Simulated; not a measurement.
Input file for the unnamed code:

Unnamed-code input:
```yaml
crystal:
  lattice:
    - [0.0, 3.8516960186, 3.8516960186]
    - [3.8516960186, 0.0, 3.8516960186]
    - [3.8516960186, 3.8516960186, 0.0]
  atoms:
    - { symbol: Lu, position: [0.0, 0.0, 0.0] }
    - { symbol: Lu, position: [0.25, 0.25, 0.25] }
    - { symbol: Al, position: [0.625, 0.625, 0.625] }
    - { symbol: Al, position: [0.125, 0.625, 0.625] }
    - { symbol: Al, position: [0.625, 0.625, 0.125] }
    - { symbol: Al, position: [0.625, 0.125, 0.625] }
kpoints:
  mp_grid: { grid: [9, 9, 9] }
  band_path:
    path:
      - [[0.0, 0.0, 0.0], [0.5, 0.0, 0.5], [0.625, 0.25, 0.625]]  # Γ-X-U
      - [[0.375, 0.375, 0.75], [0.0, 0.0, 0.0], [0.5, 0.5, 0.5], [0.5, 0.25, 0.75], [0.5, 0.0, 0.5]]  # K-Γ-L-W-X
    npoints: 18
hamiltonian:
  xc: r2scan
  pseudopotentials: { kind: paw }
scf:
  n_extra_bands: 12
  convergence: { dr2_threshold: 0.0000000001 }
  occupations: { method: gaussian, width: 0.1 }
checkpoint: { write: metal.run }
output:
  forces: true
  stress: true
  eigenvalues: true
  cutoff_correction: 700 eV
  dos:
    e_range: [-15.0, 12.0]
    de: 0.05
    nscf_kmesh: { grid: [14, 14, 14] }
    projected: { site_lists: { cell: [Al, Lu] } }
```

Output (shortened):

```
Lu: projections on atomic orbitals take those of the free atom [Kr 4d10] 4f14 5s2 5p6 5d1 6s2, of charge +0.00 (hamiltonian.pseudopotentials.projection_atoms) …
Pseudopotentials: kind: paw
Pseudopotential: Lu, paw, valence charge 25
Pseudopotential: Al, paw, valence charge 3
Functional definition: r2SCAN
Crystal: 6 atoms, lattice volume = 114.284 Å³
Basis set: ecut = 500 eV, 2891 PW (Γ), exchange–correlation on 160×160×160 points (64 copies of the dense FFT grid, shifted against one another)
Bands: 43, of which v1, the nominal top of the filled ones, is band 31 counted from 1 (30 counted from 0)
Symmetry: 48 space group operations
Space group: Fd-3m (ITA 227), of the structure as read, at distance tolerance 4.9e-5 Å
k-points: 35 of 729
PAW frozen core: Lu, regenerated for the run's functional
PAW frozen core: Al, regenerated for the run's functional
Initial wavefunctions: pseudopotential atomic-orbital guess
Eigensolver: davidson
Functional: x = r2scan, c = r2scan; τ floored in thin density (d = 2e-4 eV/Å³)
SCF iter   1: F=—  HF=-31652.316673 eV  |F-HF|=—  |Δ(HF+E_count)|=         —  Δρ=7.30e-3  dr2=4.69e-2  dr2_τ=5.43e-2  ethr=1.77e-3  ⟨swp⟩=6.8  Hψ=6555  notcnv=0  defer=22
all-band conjugate gradients solve this SCF's bands
preconditioner: auto → Kerker (q_TF=auto, 2.464 Å⁻¹)
SCF iter   2: F=—  HF=-31652.375520 eV  |F-HF|=—  |Δ(HF+E_count)|=   5.88e-2  Δρ=5.64e-3  dr2=2.04e-2  dr2_τ=5.65e-3  ethr=7.57e-5  ⟨swp⟩=3.2  Hψ=3618  notcnv=0  defer=166
SCF iter   3: F=—  HF=-31652.351417 eV  |F-HF|=—  |Δ(HF+E_count)|=   2.41e-2  Δρ=2.83e-3  dr2=4.62e-3  dr2_τ=2.61e-4  ethr=3.29e-5  ⟨swp⟩=2.0  Hψ=3068  notcnv=0  defer=170
SCF iter   4: F=—  HF=-31652.352139 eV  |F-HF|=—  |Δ(HF+E_count)|=   7.22e-4  Δρ=3.54e-4  dr2=1.00e-4  dr2_τ=2.93e-5  ethr=7.46e-6  ⟨swp⟩=2.8  Hψ=2429  notcnv=0  defer=170
SCF iter   5: F=—  HF=-31652.352168 eV  |F-HF|=—  |Δ(HF+E_count)|=   2.93e-5  Δρ=1.18e-4  dr2=1.90e-5  dr2_τ=1.19e-6  ethr=1.61e-7  ⟨swp⟩=2.0  Hψ=2426  notcnv=0  defer=170
SCF iter   6: F=—  HF=-31652.352171 eV  |F-HF|=—  |Δ(HF+E_count)|=   2.20e-6  Δρ=3.71e-5  dr2=1.47e-6  dr2_τ=9.10e-8  ethr=3.07e-8  ⟨swp⟩=2.0  Hψ=2426  notcnv=0  defer=170
SCF iter   7: F=—  HF=-31652.352170 eV  |F-HF|=—  |Δ(HF+E_count)|=   1.88e-7  Δρ=5.75e-6  dr2=1.17e-7  dr2_τ=4.68e-9  ethr=2.38e-9  ⟨swp⟩=2.0  Hψ=2389  notcnv=0  defer=170
SCF iter   8: F=—  HF=-31652.352170 eV  |F-HF|=—  |Δ(HF+E_count)|=   8.15e-9  Δρ=4.08e-6  dr2=3.24e-8  dr2_τ=1.51e-9  ethr=1.88e-10  ⟨swp⟩=2.0  Hψ=2427  notcnv=0  defer=170
SCF iter  10: F=-31652.352170 eV  HF=-31652.352170 eV  |F-HF|=3.64e-12  |Δ(HF+E_count)|=  2.80e-10  Δρ=2.04e-7  dr2=3.05e-11  dr2_τ=1.16e-11  ethr=1.00e-12  ⟨swp⟩=10.1  Hψ=8714  notcnv=0
SCF 1 converged in 10 iterations: F = -31652.352170 eV  dr2 = 3.05e-11
NSCF: frozen V_eff on 110 k-points
NSCF: frozen V_eff on 104 k-points
SCF converged after 10 iterations
Free energy (F): -31652.352170 eV
Harris-Foulkes:  -31652.352170 eV  (|F-HF|=3.64e-12)
Internal energy: -31652.334905 eV  (E = F + TS)
E sigma→0 (E₀):  -31652.343538 eV
Entropy (-TS):   -0.017265 eV (-2.878 meV/atom)
Estimated correction to a cutoff of 700 eV: -0.003203 eV
Fermi energy:    11.467210 eV
--- Per-component energies (eV) ---
  E_band       = -49.873801
  E_kinetic    = 936.048161
  E_local      = -15973.868037  (includes V_loc(G=0)·N_el)
  E_nonlocal   = 1176.543439
  E_hartree    = 6887.173717
  E_xc         = -578.212443
  E_vxc        = -711.379317  (∫ρ·V_xc dr)
  E_paw        = -16659.503286  (= ΣΔE_a)
  E_vpaw       = 712.083717  (= ΣTr[D̂ρ^β])
  E_aug_tail   = 0.000023  (compensation charges beyond the density's cutoff)
  E_vtau       = 36.350719  (kinetic-family band-sum trace: ∫τ·v_τ [+ j·A + Jᵃ·Aᵃ] dr)
  E_ewald      = -7441.631093
  E_core_change = 1.114614  (= ΣΔE_core)
  E_smearing   = -0.017265  (= −TS)
  E_closure    = 0.000000  (closes the sum)
  Σ components = -31652.352170   (vs F -31652.352170, Δ=0.00e0)
  [band-id]    e_kinetic+e_local+e_nonlocal+2·e_hartree+e_vxc+e_vpaw+e_augmentation_tail+e_vtau = -49.873859   (vs E_band -49.873801, Δ=-5.87e-5)
--- Forces (eV/Å), atoms counted from 1 ---
  atom   1  Lu     0.00000000     0.00000000     0.00000000
  atom   2  Lu     0.00000000     0.00000000     0.00000000
  atom   3  Al     0.00000000     0.00000000     0.00000000
  atom   4  Al     0.00000000     0.00000000     0.00000000
  atom   5  Al     0.00000000     0.00000000     0.00000000
  atom   6  Al     0.00000000     0.00000000     0.00000000
  max |Σ_I F_I| component: 8.10e-18 eV/Å
--- Stress (GPa, compression-positive) ---
        0.000081       0.000000       0.000000
        0.000000       0.000081       0.000000
        0.000000       0.000000       0.000081
  P = ⅓ Tr σ = 0.0001 GPa (0.001 kbar)
  The stress holds the Pulay correction. Without it, at fixed plane waves, as pw.x and ABINIT print it: P = -0.0191 GPa
  The stress includes an estimate of the error left by incomplete SCF convergence (largest component 0.0000 GPa).
--- Band table (eV; the first three rows and the last of 35) ---
  k-point 0: bands = ["-46.0987", "-46.0652", "-16.2428", "-16.2428", "-16.2428", "-16.0520", "-16.0520", "-16.0520", "1.2699", "6.6694", "6.6694", "6.6694", "6.6718", "6.6751", "6.6904", "6.6904", "6.6904", "6.7300", "6.7300", "6.7300", "6.7494", "6.7494", "6.7494", "7.3842", "8.7322", "8.7322", "8.7322", "8.8160", "8.8160", "8.8160", "9.3610", "9.3610", "11.4557", "14.1661", "14.1661", "14.1661", "16.2895", "16.2895", "16.4761", "16.4761", "16.4761", "18.8744", "18.8744"]
  k-point 1: bands = ["-46.0980", "-46.0659", "-16.2458", "-16.2458", "-16.2431", "-16.0527", "-16.0490", "-16.0490", "1.3746", "6.5261", "6.6681", "6.6681", "6.6755", "6.6907", "6.6944", "6.6944", "6.7096", "6.7274", "6.7274", "6.7291", "6.7481", "6.7481", "6.7492", "7.0212", "8.1624", "8.3423", "8.3423", "8.9782", "8.9782", "9.6496", "9.7325", "9.7325", "11.9297", "13.7129", "14.1979", "14.1979", "16.0157", "16.0157", "16.4003", "16.4003", "16.5319", "18.7805", "18.9237"]
  k-point 2: bands = ["-46.0959", "-46.0680", "-16.2531", "-16.2531", "-16.2439", "-16.0544", "-16.0419", "-16.0419", "1.6798", "5.8181", "6.6674", "6.6674", "6.6750", "6.6914", "6.7026", "6.7026", "6.7207", "6.7207", "6.7236", "6.7280", "6.7448", "6.7448", "6.7487", "6.7627", "7.7878", "7.9324", "7.9324", "9.1473", "9.1473", "10.3569", "10.3569", "10.6493", "12.7105", "13.1081", "14.3223", "14.3223", "15.2495", "15.2495", "16.4404", "16.4404", "16.8109", "18.5428", "18.9244"]
  k-point 34: bands = ["-46.0842", "-46.0797", "-16.2930", "-16.2871", "-16.1681", "-16.1327", "-16.0099", "-16.0052", "3.4249", "3.9535", "5.8872", "6.3517", "6.6882", "6.6892", "6.6950", "6.6952", "6.7027", "6.7097", "6.7100", "6.7171", "6.7227", "6.7295", "6.7324", "6.7339", "6.7486", "6.7880", "9.3660", "9.3935", "9.7475", "10.4111", "11.6934", "12.4704", "12.9079", "12.9521", "14.0782", "14.5426", "14.8982", "15.6392", "16.2005", "16.5151", "17.1678", "17.3696", "18.0132"]
  band table: 43 of 43 bands, residual norms ≤ 1.0e-3 eV
```

Cost: roughly 110 core-seconds on shared cores.

The first step of the workflow began from a Materials Project structure, measured or hypothetical; the Crystallography Open Database copy checked does not list it. Its standing as an ambient phase is unchecked. The cell was relaxed with r²SCAN under the symmetry of its start; its stability against distortions is not shown here. Spin–orbit coupling is left out wherever it is not named.

Potentials: the later of the program's two PAW sets.

The unnamed code is a plane-wave DFT program.
